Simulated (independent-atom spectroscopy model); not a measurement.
Angle-resolved photoemission from 6.7 nm SrTiO₃ on GaN

Model calculation of the angle-resolved photoelectron peak ratio of a uniform film on a substrate, with effective attenuation lengths from TPP-2M inelastic mean free paths (nominal band gaps) corrected for elastic scattering by the single-scattering albedo, Dirac-Hartree-Slater cross sections, magic-angle geometry in the dipole approximation. Angles are from the surface normal. Film SrTiO₃ (4.9 g/cm³) on GaN (6.15 g/cm³), photon energy 9251.7 eV, peaks Ti 1s (film) and Ga 2s (substrate).

Attenuation lengths: 5.93 nm for the film peak in the film, 10.2 nm for the substrate peak in the film and 9.61 nm in the substrate.

The ratio is R = R∞·[1 − exp(−d/(L_f cos θ))]/exp(−d/(L_s cos θ)), with L_f and L_s the first two lengths and R∞ = 1.008 the ratio of the bulk signals, which holds the third.

```tsv
emission angle (°)	film/substrate ratio
0	1.31
10	1.34
20	1.42
30	1.57
40	1.83
45	2.03
50	2.31
55	2.72
```
